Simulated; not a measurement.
NaZnSb:
Space group P4/nmm, origin choice 1 (No. 129); a = b = 4.471 Å, c = 7.500 Å, α = β = γ = 90.00°

```tsv
atom	site	symmetry	x	y	z
Na	2c	4mm	0.0000	0.5000	0.3426
Zn	2a	-4m2	0.0000	0.0000	0.0000
Sb	2c	4mm	0.5000	0.0000	0.2232
```

Relaxed with PBE.

### Question
Tabulate the valence density and the electron localisation function along the shortest Na–Zn contact (3.41 Å), the unnamed program at the PBE level (PAW).

### Answer


| distance from Na (Å) | density (e/Å³) | ELF |
|---|---|---|
| 0.34 | 11.44 | 0.48 |
| 0.51 | 4.48 | 0.61 |
| 0.68 | 0.96 | 0.57 |
| 0.85 | 0.24 | 0.26 |
| 1.02 | 0.09 | 0.04 |
| 1.19 | 0.05 | 0.01 |
| 1.36 | 0.04 | 0.03 |
| 1.53 | 0.04 | 0.08 |
| 1.70 | 0.06 | 0.15 |
| 1.87 | 0.07 | 0.20 |
| 2.04 | 0.10 | 0.22 |
| 2.21 | 0.16 | 0.20 |
| 2.38 | 0.27 | 0.20 |
| 2.55 | 0.55 | 0.20 |
| 2.72 | 1.23 | 0.13 |
| 2.90 | 3.82 | 0.03 |
| 3.07 | 13.48 | 0.00 |

The density is the valence pseudo-density with augmentation charge, so density and ELF within about 1 Å of a nucleus are not all-electron values.

The first step of the workflow began from a Materials Project structure, measured or hypothetical; the Crystallography Open Database files this formula in space group No. 129, but the cells were not matched. Its standing as an ambient phase is unchecked. The PBE relaxation kept the symmetry of its start; of distortions, only those at the zone centre were tested. Spin–orbit coupling is left out wherever it is not named.

Potentials: the later of the program's two PAW sets.
